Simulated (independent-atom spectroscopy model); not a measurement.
Calculated thin-foil intensities (RBEB ionisation, xraylib yields and rates) for an ideal detector. Only a fixed set of main lines is modelled (Kα, Kβ; from Sc Lℓ, Lη, Lα, Lβ1-4,6,15, Lγ1-3; from Gd Mα and Mβ, which are rough), and Siegbahn partners within 80 eV are merged at their weighted mean. Lines under 0.5 % are left out. Conditions: 200 keV beam, spectrum up to 20 keV.

Q: Every element of the compound shows at least one peak. Which elements are present, and in what ratio?

```
energy (keV)  relative intensity
       0.615                 3.0
       0.628                0.79
       0.704                27.7
       0.718                 7.9
       0.792                 1.6
       1.522                15.5
       1.570                 4.0
       2.010               100.0
       2.136                 4.4
       6.400                37.8
       7.058                 5.1
       7.411                 9.3
       8.313                0.76
       8.402                 3.9
       8.537                 1.0
       8.757                 1.6
       9.780                0.69
```

In this model the signal per atom, relative to the largest, is 0.608 for the peak at 6.400, 1.00 for the peak at 1.522, 0.537 for the peak at 2.010.

A: YbFe₄P₁₂. Assignments: 0.615 Fe Lℓ, 0.628 Fe Lη, 0.704 Fe Lα1,2, 0.718 Fe Lβ1, 0.792 Fe Lβ3,4, 1.522 Yb Mα1,2, 1.570 Yb Mβ, 2.010 P Kα1,2, 2.136 P Kβ1,3, 6.400 Fe Kα1,2, 7.058 Fe Kβ1,3, 7.411 Yb Lα1,2, 8.313 Yb Lβ4, 8.402 Yb Lβ1, 8.537 Yb Lβ3, 8.757 Yb Lβ2,15, 9.780 Yb Lγ1. Intensity over signal per atom gives Fe 37.8/0.608 ≈ 62, Yb 15.5/1.00 ≈ 16, P 100.0/0.537 ≈ 190, in the ratio 4 : 1 : 12.
